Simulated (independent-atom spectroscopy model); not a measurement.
Simulated ion backscattering from a thin film (Rutherford cross sections with L'Ecuyer screening, mean atomic weights, no energy loss or resonances); ideal resolution, and atoms about as light as the ion give no peak. Conditions: 0.1 MeV ¹H ions, scattering angle 150°.

Q: Which composition gives this spectrum?

```
energy (keV)  relative intensity
        94.4                93.1
        97.5               100.0
```

In this model the signal per atom, relative to the largest, is 0.254 for the peak at 94.4, 1.00 for the peak at 97.5.

A. SmZn₁₂
B. Sm₃Zn₁₁
C. SmZn₅
D. Sm₂Zn₁₇

A: B. Assignments: 94.4 Zn, 97.5 Sm. Intensity over signal per atom gives Zn 93.1/0.254 ≈ 370, Sm 100.0/1.00 ≈ 100, in the ratio 11 : 3.
